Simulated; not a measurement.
**Ti₅Si₂Te and its competing phases**

Level of theory: DFT PBE, scalar-relativistic, plane waves, PAW. All cells share a 420 eV cutoff and Γ-centred k meshes spaced about 0.3 Å⁻¹ or finer (0.25 for metals, 2π included). No spin polarisation.

The zero of energy is the elements' standard structures at the same level; no fitted shifts are applied.

These are static total energies at zero pressure. The k mesh leaves some 4 meV/atom of noise in the energy of each metallic cell. These runs have no spin–orbit coupling, which can matter for Te. The reference form of Te is held partly by dispersion forces, which this level lacks.

The competitors are the elements and 16 reference phases of this chemical system (from databases or known types, among them SiTe, SiTe2, Ti2Te3, Ti3Si, Ti3Te, Ti3Te4, Ti5Si, Ti5Si3), relaxed at the same level; other known phases may be missing.

The candidate was reached from: a cell proposed by chemical analogy.

```cif
data_structure
_symmetry_space_group_name_H-M 'P 1'
_symmetry_Int_Tables_number 1
_cell_length_a 7.6457
_cell_length_b 7.6457
_cell_length_c 7.6457
_cell_angle_alpha 128.867
_cell_angle_beta 128.867
_cell_angle_gamma 75.224
_cell_volume 263.75
loop_
_atom_site_label
_atom_site_type_symbol
_atom_site_fract_x
_atom_site_fract_y
_atom_site_fract_z
_atom_site_occupancy
Ti1 Ti 0.02077 0.19442 0.50000 1
Ti2 Ti 0.97923 0.80558 0.50000 1
Ti3 Ti 0.30558 0.47923 0.50000 1
Ti4 Ti 0.69442 0.52077 0.50000 1
Ti5 Ti 0.19442 0.69442 0.17365 1
Ti6 Ti 0.80558 0.30558 0.82635 1
Ti7 Ti 0.47923 0.97923 0.17365 1
Ti8 Ti 0.52077 0.02077 0.82635 1
Ti9 Ti 0.50000 0.50000 0.00000 1
Ti10 Ti 0.00000 0.00000 0.00000 1
Si1 Si 0.86767 0.36767 0.23533 1
Si2 Si 0.13233 0.63233 0.76467 1
Si3 Si 0.36767 0.13233 0.50000 1
Si4 Si 0.63233 0.86767 0.50000 1
Te1 Te 0.75000 0.75000 0.00000 1
Te2 Te 0.25000 0.25000 0.00000 1
```

**Question.** Is it stable, and against what?

**Answer.** Stable against them. Its formation energy is -0.725 eV/atom. The lowest competing mixture at this composition is this:

```json
{"phase": "Ti", "space group": "-", "source": "element", "share of atoms": "0.0521", "ΔE_f (eV/atom)": "-0.0055"}
{"phase": "Ti5Si3", "space group": "P6_3/mcm (No. 193)", "source": "COD", "share of atoms": "0.6667", "ΔE_f (eV/atom)": "-0.775"}
{"phase": "Ti5Te4", "space group": "I4/m (No. 87)", "source": "COD", "share of atoms": "0.2812", "ΔE_f (eV/atom)": "-0.688"}
```

The lowest database cell of Ti (-0.0055) lies slightly below the reference, hence the non-zero entry.

The mixture lies at -0.710 eV/atom, and the candidate lies 15 meV/atom below it (14 meV/atom from unrounded values). The candidate matches no cell in the subsets of the Crystallography Open Database and the Materials Project at hand. So it is stable against the phases compared, though an unlisted phase or errors of the functional could undo that. Phonons aren't part of this comparison. It holds Si–Si pairs (shortest 2.47 Å).
